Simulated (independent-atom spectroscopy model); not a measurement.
Data sheet for Na₂PH₃O₅ from an independent-atom model

Density 2.301 g/cm³ (from a DFT-relaxed cell); formula mass 160 g/mol; mass fractions Na 28.7 %, P 19.4 %, H 1.9 %, O 50.0 %.

**Photoelectron survey.** Simulated survey. Each area is atoms × Dirac-Hartree-Slater cross section × dipole angular factor (unpolarised light) × TPP-2M mean free path, with flat transmission and tabulated elemental binding energies, so there are no chemical shifts. The TPP-2M gap parameter is set to 0, which shortens the paths if the solid is an insulator. The tabulated P 2p energy lies about 5 eV above that of elemental phosphorus, near the values of phosphates. At this photon energy non-dipole terms are ignored and TPP-2M is extrapolated. Listed are full shells bound by more than 14 eV, with kinetic energy above 150 eV and area above 1 % of the strongest (a doublet is listed only if both partners pass the cuts on binding and kinetic energy, and then whole if its stronger partner passes 1 %); Auger lines and the 2s levels of N, O and F are left out, and shallow levels are bands in real solids.

Conditions: photon energy 5414.7 eV, 90° between source and analyser.

Peaks as binding energy (eV) (assignment, relative intensity): 63.5 (Na 2s, 5.2), 135.3 (P 2p3/2, 1.3), 136.2 (P 2p1/2, 0.69), 189.3 (P 2s, 9.2), 532.0 (O 1s, 59.6), 1070.8 (Na 1s, 78.5), 2145.5 (P 1s, 100.0).

**X-ray fluorescence.** Calculated with the Sherman equation for a thick sample under monochromatic light: primary fluorescence only, ideal detector. Only a fixed set of main lines is modelled (Kα, Kβ; from Sc Lℓ, Lη, Lα, Lβ1-4,6,15, Lγ1-3; from Gd Mα and Mβ, which are rough), and Siegbahn partners within 80 eV are merged at their weighted mean. Lines under 1 keV or 0.3 % are left out.

Conditions: 22.163 keV photons, incidence 45°, take-off 45° from the surface.

| energy (keV) | assignment | relative intensity | depth (μm) |
| --- | --- | --- | --- |
| 1.041 | Na Kα1,2 | 6.0 | 1.2 |
| 2.010 | P Kα1,2 | 100.0 | 3.7 |
| 2.136 | P Kβ1,3 | 5.3 | 4.4 |

The depth is the 1/e sampling depth of each line in this geometry.

**Electron-excited X-ray lines.** Simulated for a thin foil from relativistic binary-encounter-Bethe cross sections with tabulated yields, Coster-Kronig feeding and branching; no absorption or detector response. Only a fixed set of main lines is modelled (Kα, Kβ; from Sc Lℓ, Lη, Lα, Lβ1-4,6,15, Lγ1-3; from Gd Mα and Mβ, which are rough), and Siegbahn partners within 80 eV are merged at their weighted mean. Lines under 0.5 % are left out.

Conditions: 120 keV beam, spectrum up to 10 keV.

```tsv
energy (keV)	assignment	relative intensity
0.525	O Kα1,2	100.0
1.041	Na Kα1,2	54.5
2.010	P Kα1,2	34.0
2.136	P Kβ1,3	1.5
```

**Electron mean free paths.** Computed with TPP-2M (inelastic) and free-atom Dirac partial waves (elastic, transport); the effective attenuation length for overlayers is L = λ(1 − 0.738 ω) with albedo ω = λ/(λ + λ_tr). The TPP-2M gap parameter is set to 0, which shortens the paths if the solid is an insulator. Both formulas are extrapolated above 2 keV.

TPP-2M valence count per formula unit: 40; free-electron plasmon energy 21.8 eV.

| energy (eV) | inelastic λ (nm) | elastic (nm) | transport (nm) | albedo | attenuation length (nm) |
| --- | --- | --- | --- | --- | --- |
| 200 | 0.797 | 0.667 | 1.81 | 0.306 | 0.617 |
| 210 | 0.820 | 0.688 | 1.92 | 0.299 | 0.639 |
| 309 | 1.04 | 0.880 | 3.19 | 0.245 | 0.849 |
| 500 | 1.44 | 1.21 | 6.26 | 0.187 | 1.24 |
| 1000 | 2.42 | 1.98 | 17.8 | 0.119 | 2.21 |
| 1200 | 2.79 | 2.27 | 23.9 | 0.105 | 2.57 |
| 8000 | 13.3 | 11.4 | 596 | 0.022 | 13.1 |
| 10000 | 16.1 | 14.0 | 883 | 0.018 | 15.9 |
